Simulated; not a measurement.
TlBr:
```
CELL_PARAMETERS angstrom
      3.99124     0.00000     0.00000
      0.00000     3.99124     0.00000
      0.00000     0.00000     3.99124
ATOMIC_POSITIONS crystal
  Tl 0.00000 0.00000 0.00000
  Br 0.50000 0.50000 0.50000
```

r²SCAN+D4 (plane waves, PAW) gives a gap of 2.32 eV without spin–orbit coupling, maximum at X, minimum at X.

Problem. What happens when spin–orbit coupling is switched on?

Solution. The gap falls by 0.70 eV, to 1.62 eV; maximum at X, minimum at R.

Problem. Give the electron effective mass with spin–orbit coupling.

Solution. 0.31 mₑ (isotropic).

Problem. Give the hole effective mass with spin–orbit coupling.

Solution. 0.30, 0.45, 0.45 mₑ (principal values).

Space group Pm-3m (CsCl type). The r²SCAN+D4 relaxation kept the symmetry of its start; phonons on a q-mesh show no instability.

Potentials: the later of the program's two PAW sets.
